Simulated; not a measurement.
Formation energies at 0 K from the unnamed program at the PBEsol level (PAW), against the elements in the same set-up, with no fitted corrections:

| phase | ΔH_f (eV/atom) |
|---|---|
| V5Si3, I4/mcm (V on 16k, V on 4b, Si on 8h, Si on 4a) | -0.642 |
| VSi2, P6_222 (V on 3d, Si on 6j) | -0.592 |

Is V3Si, A15 (Cr3Si type) stable against these phases and the elements? Estimate its formation energy too.

Its ΔH_f is -0.512 eV/atom. The lowest competing mixture is 0.67 V5Si3 + 0.33 V (fractions of atoms) at -0.428 eV/atom, so it lies 84 meV/atom below it and is stable within this set. The full set behind this holds at least three quarters of the ordered compounds of these elements in the selection from the Crystallography Open Database that was checked; others could change the result.

Standing as an ambient phase not checked: V5Si3, I4/mcm (V on 16k, V on 4b, Si on 8h, Si on 4a). Began spin-polarised and lost the moments: V3Si, A15 (Cr3Si type). All cells were relaxed under the symmetry of their starts (and spin orders); stability against distortions was not tested throughout. Rows with no word on spin ran without spin polarisation.

Potentials: the later of the program's two PAW sets.

Formation energies count from the lowest solids of the elements computed at the same level, not from gases.
